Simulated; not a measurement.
IrW:
```yaml
crystal:
  lattice:
    - [0.00000, 2.57353, 2.57353]
    - [2.57353, 0.00000, 2.57353]
    - [2.57353, 2.57353, 0.00000]
  atoms:
    - { symbol: Ir, position: [0.00000, 0.00000, 0.00000] }
    - { symbol: W, position: [0.50000, 0.50000, 0.50000] }
```

Relaxed with PBEsol. Special points in fractions of this cell's reciprocal vectors: Γ (0.000, 0.000, 0.000); X (0.500, 0.000, 0.500); U (0.625, 0.250, 0.625); K (0.375, 0.375, 0.750); L (0.500, 0.500, 0.500); W (0.500, 0.250, 0.750).

Task: List the band energies nearest the Fermi level at these points for plane-wave PAW PBEsol with spin–orbit coupling.

Result: In eV from the Fermi level; about four levels below and three above (degenerate sets whole), none deeper than 8.9 eV; points with the same levels are listed once.

```
k                                below                above
-  -----------------------------------  -------------------
Γ  -5.52 -5.52 -5.52 -5.52 -5.11 -5.11  2.38 2.38 2.38 2.38
X              -1.66 -1.66 -1.49 -1.49  0.73 0.73 1.08 1.08
U              -2.34 -2.34 -0.30 -0.30  0.37 0.37 0.81 0.81
L              -1.94 -1.94 -0.80 -0.80  0.05 0.05 0.46 0.46
W              -1.88 -1.88 -1.66 -1.66  0.72 0.72 0.90 0.90
```

Space group Fm-3m (rock salt). The start of the workflow was typed in or built on a structure type; neither database checked (COD, Materials Project) lists it. COD files the formula under space group No. 51. Its standing as an ambient phase is unchecked. The cell was relaxed with PBEsol under the symmetry of its start. At this level the shear constant C44 comes out slightly negative (−7 GPa, on one 24×24×24 mesh with 0.1 eV smearing), which points to a mechanically unstable phase; convergence with mesh and smearing was not tested. The run is not spin-polarised.

Potentials: the earlier of the program's two PAW sets. The files were generated under PBE; for other functionals the program regenerates the frozen cores, and for LDA and PBEsol the local potential too.
